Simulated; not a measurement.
Given:

Li2MoO3:
```xyz
12
Lattice="1.6730 -0.0528 4.9416 2.2445 4.3971 0.0000 -4.9345 0.0000 0.0000" Properties=species:S:1:pos:R:3 pbc="T T T"
Li     2.7728     3.4969     4.8769
Li    -3.7898     0.8473     0.0647
Li    -1.3450     2.1986     0.0000
Li     1.9587     2.1721     2.4708
Mo    -0.4039     3.7610     2.4541
Mo    -0.6131     0.5833     2.4875
O      1.2264     0.5898     3.5919
O     -2.2434     3.7545     1.3498
O     -1.2507     2.1305     3.5743
O      0.2337     2.2137     1.3673
O     -2.1125     0.7626     1.1519
O      1.0955     3.5817     3.7898
```

This is the r²SCAN-relaxed structure.

Q: All from plane-wave PAW r²SCAN, unless another level is named. Predict the Bader charges.

A: Li +0.89 to +0.90, Mo +2.11, O -1.34 to -1.26 e.

Space group P-1. The workflow started from a Materials Project entry (that database holds measured and hypothetical structures alike); the Crystallography Open Database copy checked does not list it. Entries of such low symmetry are often ordered models of mixed-site phases. Whether it is the stable phase at ambient conditions was not checked. Symmetry was held in the r²SCAN relaxation; its stability against distortions is not shown here. No spin polarisation was allowed. No Hubbard U is applied.

Potentials: the later of the program's two PAW sets.
